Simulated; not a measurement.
NaZnSb in space group P4/nmm (No. 129; Zn on 2b, Na on 2c, Sb on 2c) at seven volumes, the unnamed program at the PBE level (PAW), shape and atoms relaxed at each. One row is withheld.

```
V (Å³/atom)  P (GPa)
-----------  -------
22.739          3.54
23.488          2.16
24.238          0.99
24.988          0.00
25.737             ?
26.487         -1.51
27.236         -2.07
```

Problem. Fit the shown pressures and predict the withheld one.

Solution. P = (3/2)B₀(x^(7/2) − x^(5/2))[1 + (3/4)(B′ − 4)(x − 1)] with x = (V₀/V)^(2/3). Least squares on the six rows gives V₀ = 24.993 Å³/atom, B₀ = 29.8 GPa, B′ = 4.87. At V = 25.737, x = 0.9806 and P = -0.81 GPa. The run itself gave -0.83 GPa.

The workflow started from an entry of the Crystallography Open Database (COD). Its standing as an ambient phase is unchecked. The cell was relaxed with PBE under the symmetry of its start; its stability against distortions is not shown here. Spin–orbit coupling is left out wherever it is not named.

Potentials: the later of the program's two PAW sets.
